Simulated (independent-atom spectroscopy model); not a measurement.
# X-ray reflectivity of Ga₂O₃ / CoSi₂ / W / InP

Model calculation of the specular X-ray reflectivity by Parratt recursion with Névot-Croce roughness and Henke factors; no beam divergence or background; θ is the grazing angle of incidence, not 2θ. Photon energy 17479.3 eV; layers from the top.

```
layer  density (g/cm³)  thickness (nm)  roughness of its top (nm)
Ga₂O₃             5.73            1.74                       0.21
CoSi₂             4.26            1.98                        0.5
    W            17.21            19.2                       0.66
  InP             4.81       substrate                       0.72
```

(θ (°), log₁₀ R): (0.070, -0.02), (0.090, -0.02), (0.110, -0.03), (0.130, -0.04), (0.150, -0.05), (0.170, -0.07), (0.190, -0.09), (0.210, -0.14), (0.230, -0.23), (0.250, -0.54), (0.270, -1.35), (0.290, -1.26), (0.310, -1.80), (0.330, -3.19), (0.350, -2.02), (0.370, -1.86), (0.390, -2.20), (0.410, -3.01), (0.430, -2.31), (0.450, -2.08), (0.470, -2.28), (0.490, -2.83), (0.510, -2.65), (0.530, -2.39), (0.550, -2.48), (0.570, -2.91), (0.590, -3.13), (0.610, -2.84), (0.630, -2.84), (0.650, -3.16), (0.670, -3.68), (0.690, -3.50), (0.710, -3.38), (0.730, -3.62), (0.750, -4.33), (0.770, -4.45), (0.790, -4.11), (0.810, -4.31), (0.830, -5.34), (0.850, -4.92), (0.870, -4.48), (0.890, -4.62), (0.910, -5.05), (0.930, -4.71), (0.950, -4.43), (0.970, -4.47), (0.990, -4.67), (1.010, -4.69), (1.030, -4.53), (1.050, -4.52), (1.070, -4.65), (1.090, -4.78), (1.110, -4.75), (1.130, -4.73), (1.150, -4.82), (1.170, -4.97), (1.190, -5.02), (1.210, -5.01), (1.230, -5.06), (1.250, -5.18)

The reflectivity stays below one half from 0.25° on. Away from its ends the grid shows 11 minima deeper than 0.02 in log₁₀ R, and log₁₀ R is -5.2 at 1.25°.
